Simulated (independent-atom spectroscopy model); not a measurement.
## BaLaFe₂O₆: ion backscattering

Material: BaLaFe₂O₆, density 6.386 g/cm³ (from a DFT-relaxed cell). Simulated ion backscattering from a thin film (Rutherford cross sections with L'Ecuyer screening, mean atomic weights, no energy loss or resonances); ideal resolution, and atoms about as light as the ion give no peak.

Conditions: 0.2 MeV ¹H ions, scattering angle 165°.

```
energy (keV)  assignment  relative intensity  kinematic factor  cross section (b/sr)
       156.1           O                12.3            0.7805                  2.12
       186.3          Fe                43.1            0.9315                  22.2
       194.3          Ba                96.7            0.9716                  99.6
       194.4          La               100.0            0.9719                   103
```

Q: How do the shares of the listed intensity compare with the atomic fractions?

A: La: 39.7 % of the intensity, 10.0 % of the atoms; Ba: 38.3 % of the intensity, 10.0 % of the atoms; Fe: 17.1 % of the intensity, 20.0 % of the atoms; O: 4.9 % of the intensity, 60.0 % of the atoms. The Rutherford cross section grows roughly as Z².
